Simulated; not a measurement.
A plane-wave DFT run (scalar-relativistic PAW potentials unless the input names others): input and command.

```yaml
crystal:
  lattice:
    - [4.5998541025, 0.0, 0.0]
    - [0.0, -4.5998541025, 0.0]
    - [0.0, 0.0, -4.5998541025]
  atoms:
    - { symbol: Ti, position: [0.0, 1.0, 1.0] }
    - { symbol: Ti, position: [0.5, 0.5, 1.0] }
    - { symbol: Ti, position: [0.5, 1.0, 0.5] }
    - { symbol: Ti, position: [0.0, 0.5, 0.5] }
    - { symbol: Sn, position: [0.5, 0.0, 0.0] }
    - { symbol: C, position: [0.0, 0.5, 0.0] }
    - { symbol: C, position: [0.0, 0.0, 0.5] }
    - { symbol: C, position: [0.5, 0.5, 0.5] }
basis:
  ecutwfc: 420
kpoints:
  mp_grid: { grid: [8, 8, 8] }
hamiltonian:
  xc: pbesol
scf:
  occupations: { method: gaussian, width: 0.1 }
  max_iter: 75
output:
  forces: true
  eigenvalues: true
  stress: true
relax:
  adjacent_minimum: "off"
  f_tol: 0.015
  max_steps: 60
  cell: { stress_tol: 0.15 }
  max_displacement: 2.0
```

```bash
dft run input.yaml --threads 1 --pin off --max-ram 2560MiB --backend cpu --events-out ev --progress --plain --runs-dir out
```

Abridged log:
```
Basis set: ecut = 420 eV, 1935 PW (Γ), exchange–correlation on 64×64×64 points (8 copies of the dense FFT grid, shifted against one another)
Bands: 45, of which v1, the nominal top of the filled ones, is band 37 counted from 1 (36 counted from 0)
Symmetry: 48 space group operations
k-points: 35 of 512
SCF iter   1: F=—  HF=-16583.893051 eV  |F-HF|=—  |Δ(HF+E_count)|=         —  Δρ=1.40e-2  dr2=4.14e-1  ethr=1.77e-3  ⟨swp⟩=5.0  Hψ=6099  notcnv=0
SCF iter   2: F=—  HF=-16583.841999 eV  |F-HF|=—  |Δ(HF+E_count)|=   5.11e-2  Δρ=6.33e-3  dr2=1.08e-1  ethr=5.60e-4  ⟨swp⟩=2.1  Hψ=2088  notcnv=0  defer=64
SCF iter   3: F=—  HF=-16583.822496 eV  |F-HF|=—  |Δ(HF+E_count)|=   1.95e-2  Δρ=1.42e-3  dr2=6.95e-3  ethr=1.45e-4  ⟨swp⟩=2.0  Hψ=2053  notcnv=0  defer=64
SCF iter   4: F=—  HF=-16583.820794 eV  |F-HF|=—  |Δ(HF+E_count)|=   1.70e-3  Δρ=5.93e-4  dr2=5.57e-4  ethr=9.39e-6  ⟨swp⟩=2.0  Hψ=1912  notcnv=0  defer=64
SCF iter   5: F=—  HF=-16583.820615 eV  |F-HF|=—  |Δ(HF+E_count)|=   1.79e-4  Δρ=1.55e-4  dr2=2.62e-5  ethr=7.52e-7  ⟨swp⟩=2.1  Hψ=2029  notcnv=0  defer=64
SCF iter   6: F=—  HF=-16583.820543 eV  |F-HF|=—  |Δ(HF+E_count)|=   7.19e-5  Δρ=3.93e-5  dr2=1.90e-6  ethr=3.54e-8  ⟨swp⟩=2.1  Hψ=2768  notcnv=0  defer=82
SCF iter   7: F=-16583.820543 eV  HF=-16583.820543 eV  |F-HF|=7.31e-8  |Δ(HF+E_count)|=   1.09e-7  Δρ=9.70e-6  dr2=9.12e-8  ethr=1.35e-10  ⟨swp⟩=10.0  Hψ=6933  notcnv=0
SCF 1 converged in 7 iterations: F = -16583.820543 eV  dr2 = 9.12e-8
relax step   1: F+E_penalty+E_count = -16583.82054252 eV  Δ(F+E_penalty+E_count) = +0.000e0 eV  max|allowed force component| = 4.310e-29 eV/Å  Δτ_max = 0.0000 Å  P = +11.994 GPa  Ω = 97.327 Å³  (7 SCF iters, dr2 threshold 1.00e-7 eV, accepted)
Crystal: 8 atoms, lattice volume = 103.625 Å³
Basis set: ecut = 420 eV, 2007 PW (Γ), exchange–correlation on 64×64×64 points (8 copies of the dense FFT grid, shifted against one another)
Initial density: handed on by an earlier stage of this run
Initial wavefunctions: those handed on with the density
SCF iter   1: F=—  HF=-16584.050007 eV  |F-HF|=—  |Δ(HF+E_count)|=         —  Δρ=1.09e-2  dr2=2.04e-1  ethr=2.71e-4  ⟨swp⟩=1.0  Hψ=8303  notcnv=0
   ...
SCF iter   5: F=-16584.024346 eV  HF=-16584.024346 eV  |F-HF|=1.55e-8  |Δ(HF+E_count)|=   4.28e-8  Δρ=4.00e-6  dr2=2.56e-8  ethr=4.28e-10  ⟨swp⟩=2.1  Hψ=2162  notcnv=0
SCF iter   6: F=-16584.024346 eV  HF=-16584.024346 eV  |F-HF|=2.47e-9  |Δ(HF+E_count)|=   5.09e-9  Δρ=1.01e-6  dr2=2.81e-9  ethr=3.46e-11  ⟨swp⟩=2.2  Hψ=4351  notcnv=0
SCF 3 converged in 6 iterations: F = -16584.024346 eV  dr2 = 2.81e-9
relax step   3: F+E_penalty+E_count = -16584.02434606 eV  Δ(F+E_penalty+E_count) = -1.195e-3 eV  max|allowed force component| = 8.560e-29 eV/Å  Δτ_max = 0.0000 Å  P = -0.057 GPa  Ω = 103.273 Å³  energy of the carried Pulay correction = -6.909e-3 eV  (6 SCF iters, dr2 threshold 8.00e-7 eV, accepted)
Initial wavefunctions: pseudopotential atomic-orbital guess (no wavefunctions were taken with the density)
SCF iter   1: F=—  HF=-16584.033399 eV  |F-HF|=—  |Δ(HF+E_count)|=         —  Δρ=3.11e-4  dr2=1.31e-5  ethr=9.41e-8  ⟨swp⟩=3.8  Hψ=10130  notcnv=0
SCF iter   2: F=—  HF=-16584.033427 eV  |F-HF|=—  |Δ(HF+E_count)|=   2.80e-5  Δρ=1.60e-4  dr2=2.43e-6  ethr=1.77e-8  ⟨swp⟩=2.0  Hψ=2080  notcnv=0
SCF iter   3: F=—  HF=-16584.033440 eV  |F-HF|=—  |Δ(HF+E_count)|=   1.24e-5  Δρ=1.91e-5  dr2=8.50e-8  ethr=3.29e-9  ⟨swp⟩=2.0  Hψ=2111  notcnv=0
SCF iter   4: F=—  HF=-16584.033440 eV  |F-HF|=—  |Δ(HF+E_count)|=   1.03e-7  Δρ=2.85e-6  dr2=1.08e-8  ethr=1.15e-10  ⟨swp⟩=2.0  Hψ=2146  notcnv=0
SCF iter   5: F=-16584.033440 eV  HF=-16584.033440 eV  |F-HF|=2.69e-10  |Δ(HF+E_count)|=   1.39e-9  Δρ=6.04e-7  dr2=4.38e-10  ethr=1.45e-11  ⟨swp⟩=2.6  Hψ=2516  notcnv=0
SCF iter   6: F=-16584.033440 eV  HF=-16584.033440 eV  |F-HF|=5.46e-11  |Δ(HF+E_count)|=  2.55e-11  Δρ=1.72e-7  dr2=5.52e-11  ethr=1.00e-12  ⟨swp⟩=3.8  Hψ=5760  notcnv=0
SCF 4 converged in 6 iterations: F = -16584.033440 eV  dr2 = 5.52e-11
SCF converged after 6 iterations
Free energy (F): -16584.033440 eV
Harris-Foulkes:  -16584.033440 eV  (|F-HF|=5.46e-11)
Internal energy: -16584.028516 eV  (E = F + TS)
E sigma→0 (E₀):  -16584.030978 eV
Entropy (-TS):   -0.004924 eV (-0.615 meV/atom)
Fermi energy:    13.639810 eV
--- Forces (eV/Å), atoms counted from 1 ---
  atom   1  Ti     0.00000000     0.00000000     0.00000000
  atom   2  Ti     0.00000000     0.00000000     0.00000000
  atom   3  Ti     0.00000000     0.00000000     0.00000000
  atom   4  Ti     0.00000000     0.00000000     0.00000000
  atom   5  Sn     0.00000000     0.00000000     0.00000000
  atom   6  C      0.00000000     0.00000000     0.00000000
  atom   7  C      0.00000000     0.00000000     0.00000000
  atom   8  C      0.00000000     0.00000000     0.00000000
--- Stress (GPa, compression-positive) ---
        0.069317       0.000000       0.000000
        0.000000       0.069317       0.000000
        0.000000       0.000000       0.069317
  P = ⅓ Tr σ = 0.0693 GPa (0.693 kbar)
--- Relaxed structure (3 steps of the walk, 3 accepted, 1 SCFs on fresh bases) ---
  F+E_penalty+E_count = -16584.03343975 eV   max|allowed force component| = 1.628e-28 eV/Å   (the final SCF, on the basis selected at the relaxed cell)
  cell:  # Å, volume = 103.2726 Å³
    - [4.69168042, 0.0, 0.0]
    - [0.0, -4.69168042, 0.0]
    - [0.0, 0.0, -4.69168042]
  atoms:
    - { symbol: Ti, position: [0.0, 0.99999999, 0.99999999] }
    - { symbol: Ti, position: [0.49999999, 0.49999999, 0.99999999] }
    - { symbol: Ti, position: [0.49999999, 0.99999999, 0.49999999] }
    - { symbol: Ti, position: [0.0, 0.49999999, 0.49999999] }
    - { symbol: Sn, position: [0.49999999, 0.0, 0.0] }
    - { symbol: C, position: [0.0, 0.49999999, 0.0] }
    - { symbol: C, position: [0.0, 0.0, 0.49999999] }
    - { symbol: C, position: [0.49999999, 0.49999999, 0.49999999] }
```

One setting here is unusual or wrong in general: relaxation steps far too long (relax.max_displacement: not typed → 2.0). For this cell it did little harm to the result: the run converged in 26 SCF iterations over all its steps (reference: 26) with an energy at zero smearing within 0.01 meV/atom of the reference's, a relaxed volume of 12.91 Å³/atom, pressure 0.07 GPa, largest force 0.000 eV/Å, no gap on the mesh. A reference run from the same start on usual settings converged, and the end of its own relaxation has a relaxed volume of 12.91 Å³/atom, pressure 0.07 GPa, largest force 0.000 eV/Å, no gap on the mesh.

Time: 43 s on 1 thread of AMD EPYC 7R43 64-Core Processor (Zen 3) (shared host), peak memory 0.49 GiB.